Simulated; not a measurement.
InI (space group Cmcm)

```yaml
crystal:
  lattice:
    - [2.43565, -6.52063, 0.00000]
    - [2.43565, 6.52063, 0.00000]
    - [0.00000, 0.00000, 4.93259]
  atoms:
    - { symbol: In, position: [0.39417, 0.60583, 0.75000] }
    - { symbol: In, position: [0.60583, 0.39417, 0.25000] }
    - { symbol: I, position: [0.14370, 0.85630, 0.75000] }
    - { symbol: I, position: [0.85630, 0.14370, 0.25000] }
```

Two-dimensional scan of atom 3 (I, nearest neighbour In at 3.266 Å; its periodic images, 4.9 Å or more away, move with it): u runs along (1.000, 0.000, 0.000), v along (0.000, 1.000, 0.000) (Cartesian). Cell and other atoms are fixed.

These are PBE (plane waves to 420 eV, PAW, scalar-relativistic) values and carry that method's errors. k mesh 6×6×6 (Γ-centred), Fermi-Dirac smearing 0.05 eV. Energies are smeared free energies. InI was relaxed with its symmetry unable to fall. Spin-orbit coupling is left out, though I is heavy.

Changes of ΔE (eV/cell) from the point u = 0.000 Å, v = 0.000 Å when one coordinate moves alone (two changes are said to add if the coupling is within 5 % of the smaller one, nearly so within 20 %):

```json
[
 {"point": "u = 0.000 Å, v = -0.820 Å", "change": "1.2951"},
 {"point": "u = 0.000 Å, v = -0.410 Å", "change": "0.1721"},
 {"point": "u = -0.820 Å, v = 0.000 Å", "change": "0.3740"},
 {"point": "u = -0.410 Å, v = 0.000 Å", "change": "0.0766"},
 {"point": "u = 0.410 Å, v = 0.000 Å", "change": "0.0766"},
 {"point": "u = 0.820 Å, v = 0.000 Å", "change": "0.3740"},
 {"point": "u = 0.000 Å, v = 0.410 Å", "change": "0.0741"},
 {"point": "u = 0.000 Å, v = 0.820 Å", "change": "0.2778"}
]
```

### Question
Do the two effects add at u = 0.820 Å, v = -0.820 Å? Give the computed change.

### Answer
The sum of the single changes is 0.3740 + (1.2951) = 1.6691; the calculation gives 1.2109, so the coupling contributes -0.4582 (over 20 % of the smaller single change, not additive).

### Question
Do the two effects add at u = -0.820 Å, v = -0.410 Å? Give the computed change.

### Answer
The sum of the single changes is 0.3740 + (0.1721) = 0.5461; the calculation gives 0.4484, so the coupling contributes -0.0977 (over 20 % of the smaller single change, not additive).

### Question
Do the two effects add at u = -0.410 Å, v = 0.410 Å? Give the computed change.

### Answer
The sum of the single changes is 0.0766 + (0.0741) = 0.1507; the calculation gives 0.1573, so the coupling contributes 0.0066 (under 20 % of the smaller single change, nearly additive).

(A displaced cell: forces are minus the slopes of the energy, force constants its curvatures, and phonons follow from these.)
